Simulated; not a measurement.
Level of theory: DFT PBE, scalar-relativistic, plane waves, PAW. All cells share a 420 eV cutoff and Γ-centred k meshes spaced about 0.3 Å⁻¹ or finer (0.25 for metals, 2π included). No spin polarisation.

A search for YTl4P relaxed 24 candidates briefly (structure types from databases with the species swapped and random cells on Wyckoff sites, of up to 6 atoms) and refined the best few, then tested the leader with random kicks and phonons.

Energies over the elements count from the elements' standard structures at the same level, with no fitted energy shifts. The references include black phosphorus.

Question: What is the best cell found for YTl4P?

Answer: Space group P1 (No. 1), triclinic, a = 5.469 Å, b = 6.214 Å, c = 6.232 Å, α = 71.4°, β = 65.0°, γ = 65.1°. Y is surrounded by 2 P at 2.73–2.74 Å and 8 Tl at 3.25–3.39 Å; Tl on its first site has 1 P at 3.02 Å, 2 Y at 3.30–3.36 Å, 5 Tl at 3.40–3.50 Å, 1 P at 3.69 Å, 4 Tl at 3.81–4.11 Å and 1 Tl at 4.34 Å; Tl on its second site is surrounded by 1 P at 3.21 Å, 2 Y at 3.29–3.39 Å, 5 Tl at 3.39–3.56 Å, 1 P at 3.50 Å and 4 Tl at 3.81–4.11 Å; Tl on its third site has 1 P at 3.15 Å, 2 Y at 3.25–3.38 Å, 6 Tl at 3.40–3.74 Å and 1 P at 3.44 Å; P has 2 Y at 2.73–2.74 Å, 4 Tl at 3.02–3.21 Å and 4 Tl at 3.44–3.69 Å; 1 more site not described. It came from a random cell (P6/mmm), after a further fall when its atoms were moved at random. Its energy over the elements is −0.20 eV/atom, and it has no gap on the mesh. Its phonons show no mode under −5 cm⁻¹ on the q points computed, but dip to 27i cm⁻¹ between them, so its stability is open. With its atoms moved at random it came back. 

```
Y Tl P
1.0
     5.46934    0.00000    0.00000
     2.61798    5.63519    0.00000
     2.63531    0.97076    5.56367
Y Tl P
1 4 1
Direct
  0.46793 0.99074 0.00679
  0.61933 0.49512 0.80142
  0.43407 0.20175 0.46128
  0.07842 0.81291 0.54497
  0.93778 0.49614 0.18273
  0.96247 0.00335 0.00281
```

It is the lowest that this search found, not a proven ground state; larger cells weren't tried, and a mixture of other phases may lie lower. Spin–orbit coupling, which can matter for Tl, is left out. The reference form of P is held partly by dispersion forces, which this level lacks. The runs of the search kept here took about 320 CPU minutes on Intel(R) Xeon(R) Processor @ 2.70GHz, a shared host. Some candidate types were left out of the draw beforehand, so a known form may be missing.
